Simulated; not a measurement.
Values for one crystal, relaxed and computed with an electronic-structure code at the r²SCAN level (PAW); other levels are named.

```yaml
volume_per_atom: 32.69 Å³
electronic_character: metallic (no gap)
Bulk modulus (Birch–Murnaghan fit): 44.3 GPa
Density of states at the Fermi level: 0.10 states/eV per atom (mean over ±0.08 eV)
Formation energy from the elements (no fitted shifts): 28 meV/atom
Pressure derivative B′: 4.4
```

Q: Which of these materials gives this?
A. LaAlSi, I4_1md (La on 4a, Al on 4a, Si on 4a)
B. AlB2W2, P-6m2 (W on 2h, Al on 1a, B on 1b, B on 1f)
C. AlSn2Sb, R3m (Al on 3a, Sb on 3a, Sn on 3a, Sn on 3a)
D. NiSb, P6/mmm (Ni on 3f, Sb on 1a, Sb on 2d)

A: C, AlSn2Sb, R3m (Al on 3a, Sb on 3a, Sn on 3a, Sn on 3a)

The start of the workflow was typed in or built on a structure type; neither database checked (COD, Materials Project) lists it. Its standing as an ambient phase is unchecked. The cell was relaxed with r²SCAN under the symmetry of its start; its stability against distortions is not shown here. The volume moved by 33 % from the start of the relaxation. The references are the lowest solids computed at this level, not always the standard phases. Scalar-relativistic: spin–orbit coupling is off unless named, which matters more the heavier the elements.

Potentials: the earlier of the program's two PAW sets. The files were generated under PBE; for other functionals the program regenerates the frozen cores, and for LDA and PBEsol the local potential too.
